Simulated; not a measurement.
Al$_{3}$Pt$_{2}$:
```yaml
crystal:
  lattice:
    - [4.24293, 0.00000, 0.00000]
    - [-2.12146, 3.67448, 0.00000]
    - [0.00000, 0.00000, 5.22991]
  atoms:
    - { symbol: Al, position: [0.00000, 0.00000, 0.00000] }
    - { symbol: Al, position: [0.33333, 0.66667, 0.64700] }
    - { symbol: Al, position: [0.66667, 0.33333, 0.35300] }
    - { symbol: Pt, position: [0.33333, 0.66667, 0.16676] }
    - { symbol: Pt, position: [0.66667, 0.33333, 0.83324] }
```

Relaxed with PBE. Special points in fractions of this cell's reciprocal vectors: Γ (0.000, 0.000, 0.000); M (0.500, 0.000, 0.000); K (0.333, 0.333, 0.000); A (0.000, 0.000, 0.500); L (0.500, 0.000, 0.500); H (0.333, 0.333, 0.500).

Task: List the band energies nearest the Fermi level at these points for plane-wave PAW PBE.

Result: In eV from the Fermi level; about four levels below and three above (degenerate sets whole), none deeper than 8.9 eV; points with the same levels are listed once.

| k | below | above |
|---|---|---|
| Γ | -2.68 -2.68 -2.58 -2.03 | 1.51 1.51 3.02 |
| M | -2.53 -2.13 -2.09 -1.74 | 1.52 2.37 3.07 |
| K | -3.41 -3.41 -0.90 -0.90 | 1.21 2.27 2.27 |
| A | -3.30 -3.30 -2.82 -2.82 | 2.00 2.46 2.46 |
| L | -2.97 -2.90 -1.64 -0.29 | 2.06 2.56 3.55 |
| H | -2.79 -2.79 -2.32 -2.32 -2.27 | 0.34 5.02 6.14 6.14 |

Space group P-3m1 (La2O3 or Ni2Al3 type). The workflow started from a Materials Project entry (that database holds measured and hypothetical structures alike); the Crystallography Open Database copy checked does not list it. Its standing as an ambient phase is unchecked. Symmetry was held in the PBE relaxation; its stability against distortions is not shown here. The run is not spin-polarised. Spin–orbit coupling is left out wherever it is not named.

Potentials: the later of the program's two PAW sets.
